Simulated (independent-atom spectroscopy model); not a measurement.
Calculated: specular X-ray reflectivity by Parratt recursion with Névot-Croce roughness and Henke factors; no beam divergence or background; θ is the grazing angle of incidence, not 2θ. Photon energy 8047.8 eV (λ = 1.5406 Å).

Problem. A film of CuO lies on SiC (density 3.21 g/cm³, roughness 0.63 nm). What thickness, density and surface roughness give this curve?

| θ (°) | log₁₀ R |
| --- | --- |
| 0.07 | 0.00 |
| 0.09 | 0.00 |
| 0.11 | -0.01 |
| 0.13 | -0.01 |
| 0.15 | -0.01 |
| 0.17 | -0.01 |
| 0.19 | -0.01 |
| 0.21 | -0.01 |
| 0.23 | -0.02 |
| 0.25 | -0.02 |
| 0.27 | -0.02 |
| 0.29 | -0.03 |
| 0.31 | -0.06 |
| 0.33 | -0.33 |
| 0.35 | -0.54 |
| 0.37 | -1.03 |
| 0.39 | -1.15 |
| 0.41 | -1.03 |
| 0.43 | -1.59 |
| 0.45 | -1.66 |
| 0.47 | -1.40 |
| 0.49 | -1.65 |
| 0.51 | -2.22 |
| 0.53 | -1.92 |
| 0.55 | -1.78 |
| 0.57 | -2.04 |
| 0.59 | -2.55 |
| 0.61 | -2.28 |
| 0.63 | -2.10 |
| 0.65 | -2.28 |
| 0.67 | -2.76 |
| 0.69 | -2.70 |
| 0.71 | -2.41 |
| 0.73 | -2.46 |
| 0.75 | -2.83 |
| 0.77 | -3.12 |
| 0.79 | -2.78 |
| 0.81 | -2.67 |
| 0.83 | -2.86 |
| 0.85 | -3.31 |

Solution. The curve was made with thickness 44.5 nm, density 5.61 g/cm³ and roughness 0.59 nm. In a fit the fringe spacing fixes the thickness, the fringe contrast, and the critical angle where the film's is the higher one, the density, and the decay at high angle the roughness. Three successive clear minima on this grid, from 0.59° to 0.77°, give λ/(2Δsin θ) ≈ 49 nm without a refraction correction.
